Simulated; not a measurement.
The relaxed structure here is a generated cell of Be: the first start was made by placing the elements on the sites of a structure type, and the end was not matched to a known phase here, so it may be hypothetical. Known forms of Be include space group No. 194.

A relaxed structure of Be. Space group Fmmm (No. 69). Level of theory: PBE (plane waves to 420 eV, PAW, scalar-relativistic).

```xyz
2
Lattice="0.0000 1.8123 4.3228 1.1374 0.0000 4.3228 1.1374 1.8123 0.0000" Properties=species:S:1:pos:R:3 pbc="T T T"
Be     1.1374     1.8123     1.2308
Be     1.1374     1.8123     7.4148
```

```json
{
  "volume_per_atom": "8.91 Å³",
  "band_gap": "zero (metallic)",
  "Density of states at the Fermi level": "about 0.16 states/eV/atom (0.05 eV Fermi–Dirac broadening, 24×24×24 k-mesh)",
  "shortest_distances": "Be–Be 2.14 Å",
  "k-mesh": "24×24×24"
}
```

No spin polarisation in the result.

The run could not lower the symmetry of its start; a shaken copy of this end point relaxes with PBE to P6₃/mmc (No. 194), 0.33 eV/atom lower.
